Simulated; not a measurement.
An input:

Input:
```yaml
crystal:
  lattice:
    - [0.0, 3.0004775282, 3.0004775282]
    - [3.0004775282, 0.0, 3.0004775282]
    - [3.0004775282, 3.0004775282, 0.0]
  atoms:
    - { symbol: Ta, position: [0.0, 0.0, 0.0] }
    - { symbol: Ta, position: [0.25, 0.25, 0.25] }
kpoints:
  mp_grid: { grid: [9, 9, 9] }
  band_path:
    path:
      - [[0.0, 0.0, 0.0], [0.5, 0.0, 0.5], [0.625, 0.25, 0.625]]  # Γ-X-U
      - [[0.375, 0.375, 0.75], [0.0, 0.0, 0.0], [0.5, 0.5, 0.5], [0.5, 0.25, 0.75], [0.5, 0.0, 0.5]]  # K-Γ-L-W-X
    npoints: 12
basis: { xc_grid: 2 }
hamiltonian:
  xc: pbesol
  pseudopotentials: { paw: { folder: ./paw }, kind: paw_fr }
magnetization: { noncollinear: true, spin_orbit: true }
scf:
  n_extra_bands: 12
  convergence: { dr2_threshold: 0.0000000001 }
  occupations: { method: gaussian, width: 0.05 }
output: { eigenvalues: true }
```

Q: How many symmetry operations and irreducible k-points will the run report?

A: 48 operations, 35 of 729 k-points.

Q: With a cutoff of 420 eV, how many plane waves at Γ?

A: 1067.

It took very roughly 23 core-seconds on shared server cores.

Space group Fd-3m (diamond). The start of the workflow was typed in or built on a structure type; neither database checked (COD, Materials Project) lists it. It is not the phase usual at ambient conditions (space group No. 229). The PBEsol relaxation kept the symmetry of its start. At this level the phase is mechanically unstable. No spin polarisation was allowed.

Potentials: the earlier of the program's two PAW sets. The files were generated under PBE; for other functionals the program regenerates the frozen cores, and for LDA and PBEsol the local potential too.

The program is a plane-wave DFT code.
